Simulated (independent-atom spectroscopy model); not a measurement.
Simulated: specular X-ray reflectivity by Parratt recursion with Névot-Croce roughness and Henke factors; no beam divergence or background; θ is the grazing angle of incidence, not 2θ. Photon energy 8047.8 eV (λ = 1.5406 Å).

Task: A film of Ag lies on Si (density 2.33 g/cm³, roughness 0.47 nm). What thickness, density and surface roughness give this curve?

| θ (°) | log₁₀ R |
| --- | --- |
| 0.1 | -0.02 |
| 0.15 | -0.03 |
| 0.2 | -0.05 |
| 0.25 | -0.14 |
| 0.3 | -0.23 |
| 0.35 | -0.33 |
| 0.4 | -0.46 |
| 0.45 | -0.62 |
| 0.5 | -0.80 |
| 0.55 | -1.02 |
| 0.6 | -1.27 |
| 0.65 | -1.56 |
| 0.7 | -1.92 |
| 0.75 | -2.36 |
| 0.8 | -3.00 |
| 0.85 | -3.99 |
| 0.9 | -3.55 |
| 0.95 | -3.10 |
| 1 | -2.91 |
| 1.05 | -2.84 |
| 1.1 | -2.84 |
| 1.15 | -2.89 |
| 1.2 | -2.98 |
| 1.25 | -3.12 |
| 1.3 | -3.30 |
| 1.35 | -3.53 |
| 1.4 | -3.82 |
| 1.45 | -4.22 |
| 1.5 | -4.80 |
| 1.55 | -5.49 |
| 1.6 | -5.07 |
| 1.65 | -4.68 |
| 1.7 | -4.48 |
| 1.75 | -4.38 |
| 1.8 | -4.36 |
| 1.85 | -4.38 |
| 1.9 | -4.45 |
| 1.95 | -4.55 |
| 2 | -4.69 |
| 2.05 | -4.87 |
| 2.1 | -5.08 |
| 2.15 | -5.32 |
| 2.2 | -5.57 |
| 2.25 | -5.77 |
| 2.3 | -5.85 |
| 2.35 | -5.83 |
| 2.4 | -5.78 |
| 2.45 | -5.74 |
| 2.5 | -5.74 |
| 2.55 | -5.77 |

Result: The curve was made with thickness 5.9 nm, density 9.3 g/cm³ and roughness 0.7 nm. In a fit the fringe spacing fixes the thickness, the fringe contrast, and the critical angle where the film's is the higher one, the density, and the decay at high angle the roughness. Three successive clear minima on this grid, from 0.85° to 2.3°, give λ/(2Δsin θ) ≈ 6.1 nm without a refraction correction.
